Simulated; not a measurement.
Monolayer Mg (flat triangular-type, P6/mmm in the vacuum cell, 1 atoms) is relaxed with r²SCAN+D4 in a plane-wave PAW code. What in-plane lattice constant results?

a = 3.045 Å.

Electronic character: metallic. Work function: 3.65 eV.

The layer was typed in or built on a layer type; whether it exists free-standing was not checked. With one atom per cell it can only be flat. Symmetry was held in the r²SCAN+D4 relaxation; whether a distortion lowers the energy is not shown. The pairwise dispersion correction was not fitted to metals.

Potentials: the later of the program's two PAW sets.
